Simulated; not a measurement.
Relaxed-ion elastic tensor of TaC (rock salt, Fm-3m) in GPa (Voigt order), r²SCAN (plane waves, PAW); density 14.42 g/cm³, 11.11 Å³ per atom.

```
750  134  134  0.0  0.0  0.0
134  750  134  0.0  0.0  0.0
134  134  750  0.0  0.0  0.0
0.0  0.0  0.0  192  0.0  0.0
0.0  0.0  0.0  0.0  192  0.0
0.0  0.0  0.0  0.0  0.0  192
```

Problem. Is the crystal mechanically stable?

Solution. Yes: the smallest eigenvalue of C is 192 GPa.

Problem. Work out the Voigt, Reuss and Hill averages.

Solution. K_V = 340, K_R = 340, K_H = 340; G_V = 238, G_R = 226, G_H = 232 GPa.

Problem. Give Young's modulus, Poisson's ratio, Pugh's ratio and the universal anisotropy index.

Solution. E = 9KG/(3K + G) = 567 GPa; ν = 0.22; K/G = 1.46 (brittle by the Pugh limit of 1.75); A_U = 5G_V/G_R + K_V/K_R − 6 = 0.27.

Problem. Estimate the sound speeds and the Debye temperature.

Solution. v_l = √((K + 4G/3)/ρ) = 6710 m/s, v_t = √(G/ρ) = 4010 m/s, mean 4440 m/s; Θ = (h/k)(3n/4πV)^(1/3) v_m = 592 K.

Problem. Give the Zener ratio and Young's modulus along [100], [110] and [111].

Solution. A = 2C44/(C11 − C12) = 0.62; 1/E = S11 − 2(S11 − S12 − S44/2)Γ with Γ = 0, 1/4, 1/3 gives 709, 526, 484 GPa.

The cell was relaxed with r²SCAN under the symmetry of its start. The run is not spin-polarised. As this level gives no gap, shear constants depend on the k-mesh and smearing (Fermi–Dirac, 0.1 eV here). Scalar-relativistic: spin–orbit coupling is off unless named, which matters more the heavier the elements.

Potentials: the earlier of the program's two PAW sets. The files were generated under PBE; for other functionals the program regenerates the frozen cores, and for LDA and PBEsol the local potential too.
